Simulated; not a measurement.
Si in space group Fd-3m (No. 227; Si on 8a, Si on 32e, Si on 96g) at seven volumes, DFT-PBE with PAW potentials, atoms relaxed at each in a fixed cubic cell. One row is withheld.

```csv
V (Å³/atom),P (GPa),gap on the k-mesh (eV)
21.448,7.03,0.36
22.155,4.30,0.44
22.862,1.98,0.50
23.569,0.00,0.54
24.276,-1.73,0.54
24.983,-3.18,0.55
25.691,?,?
```

Fit the shown pressures and predict the withheld one.

P = (3/2)B₀(x^(7/2) − x^(5/2))[1 + (3/4)(B′ − 4)(x − 1)] with x = (V₀/V)^(2/3). Least squares on the six rows gives V₀ = 23.565 Å³/atom, B₀ = 61.4 GPa, B′ = 4.14. At V = 25.691, x = 0.9440 and P = -4.44 GPa. The run itself gave -4.40 GPa.

Do the same for the gap.

A parabola in y = ln(V/V₀) gives E_g = 0.53 + (0.8)y + (-11)y² eV; at y = 0.0864 that is 0.53 eV. The run gave 0.56 eV.

The workflow started from a Materials Project entry (that database holds measured and hypothetical structures alike). Its sites differ from those of the usual phase in this space group: this is not diamond-type silicon, which fills 8a alone. Nor is it the empty type-II clathrate, which fills the same kinds of site but with clearly shorter distances between 8a and 32e. The PBE relaxation kept the symmetry of its start; whether a distortion lowers the energy is not shown.

Potentials: the later of the program's two PAW sets.
